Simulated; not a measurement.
TaN (rock salt), relaxed with PBE (plane waves, PAW): a = b = c = 4.4171 Å, α = β = γ = 90.00°.

```
Quantity              Result
--------------------  ------
ΔH_f (eV/atom)         -0.82
B₀ by P(V) fit (GPa)     329
```

**Question.** The same phase is relaxed and computed with PBEsol in the same code. What are the cell and these values now?

**Answer.** a = 4.3757 Å, b = 4.3757 Å, c = 4.3757 Å, α = 90.00°, β = 90.00°, γ = 90.00°.

ΔH_f (eV/atom): -1.04
B₀ by P(V) fit (GPa): 356

All cells were relaxed under the symmetry of their starts (and spin orders); stability against distortions was not tested throughout. Rows with no word on spin ran without spin polarisation. Spin–orbit coupling is left out wherever it is not named.

Potentials: the later of the program's two PAW sets.

The program is a plane-wave DFT code.

Formation energies count from the lowest solids of the elements computed at the same level, not from gases.
